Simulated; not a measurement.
# Relaxing SiI₂

These are results of DFT PBE, scalar-relativistic, plane waves, PAW, not measurements. Run with 420 eV cutoff, 9×9×4 k-mesh, Gaussian smearing of 0.02 eV, no spin polarisation.

What was changed in GeI2: Ge → Si on all its sites, cell and atoms relaxed.

Input:

```yaml
crystal:
  lattice:
    - [4.2372446188, 0.0, 0.0]
    - [-2.1186223094, 3.669561482, 0.0]
    - [0.0, 0.0, 7.6625275153]
  atoms:
    - { symbol: Si, position: [0.0, 0.0, 0.0] }
    - { symbol: I, position: [0.3333333333, 0.6666666667, 0.2239533257] }
    - { symbol: I, position: [0.6666666667, 0.3333333333, 0.7760466743] }
basis:
  ecutwfc: 420
kpoints:
  mp_grid: { grid: [9, 9, 4] }
hamiltonian:
  xc: pbe
scf:
  occupations: { method: gaussian, width: 0.02 }
output:
  forces: true
  stress: true
  eigenvalues: true
relax:
  adjacent_minimum: "off"
  f_tol: 0.01
  max_steps: 60
  cell: { stress_tol: 0.1 }
```

F is the free energy. Steps run on the plane waves of an earlier cell, but the last one, and at times one on the way, on a freshly chosen basis, so a repeated geometry can differ a little in energy.

Steps:

| step | F − F(1) (eV) | largest force component (eV/Å) | V (Å³/atom) | P (GPa) |
| --- | --- | --- | --- | --- |
| 1 | 0.0000 | 0.117 | 39.714 | -0.53 |
| 2 | -0.0041 | 0.034 | 39.485 | 0.00 |
| 3 | -0.0048 | 0.002 | 39.280 | -0.02 |
| 4 | -0.0047 | 0.002 | 39.280 | -0.02 |

Relaxed structure:

```
CELL_PARAMETERS angstrom
4.21444 0.00000 0.00000
-2.10722 3.64981 0.00000
0.00000 0.00000 7.66105
ATOMIC_POSITIONS crystal
Si 0.00000 0.00000 0.00000
I 0.33333 0.66667 0.22134
I 0.66667 0.33333 0.77866
```

It takes space group P-3m1 (No. 164, trigonal). Conventional cell: a = 4.214 Å, b = 4.214 Å, c = 7.661 Å, α = 90.00°, β = 90.00°, γ = 120.00°. Si (site symmetry -3m) has 6 I at 2.97 Å as nearest neighbours. Around I (site symmetry 3m) lie 3 Si at 2.97 Å.

The run converged. The run took of the order of 15 core-seconds.